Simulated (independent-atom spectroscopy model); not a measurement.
**Ion backscattering of AlReGe**

Material: AlReGe, density 11.121 g/cm³ (from a DFT-relaxed cell). Simulated ion backscattering from a thin film (Rutherford cross sections with L'Ecuyer screening, mean atomic weights, no energy loss or resonances); ideal resolution, and atoms about as light as the ion give no peak.

Conditions: 2 MeV ⁴He ions, scattering angle 160°.

```tsv
energy (keV)	assignment	relative intensity	kinematic factor	cross section (b/sr)
1120	Al	2.9	0.5600	0.223
1615	Ge	18.3	0.8073	1.40
1840	Re	100.0	0.9200	7.62
```
